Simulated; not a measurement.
LiCl:
```
CELL_PARAMETERS angstrom
      0.00000     2.48228     2.48228
      2.48228     0.00000     2.48228
      2.48228     2.48228     0.00000
ATOMIC_POSITIONS crystal
  Li 0.00000 0.00000 0.00000
  Cl 0.50000 0.50000 0.50000
```

This is the LDA-relaxed structure.

Q: All from LDA (plane waves, PAW), unless another level is named. Predict the electronic dielectric constant ε∞ (DFPT).

A: 3.18.

Q: And the Born charges (a third of the trace)?

A: Li +1.16, Cl -1.16 e.

Q: Next, the static dielectric constant ε0 (ions relaxed, cell fixed)?

A: 10.4.

Space group Fm-3m (rock salt). Symmetry was held in the LDA relaxation; phonons on a q-mesh show no instability.

Potentials: the later of the program's two PAW sets.
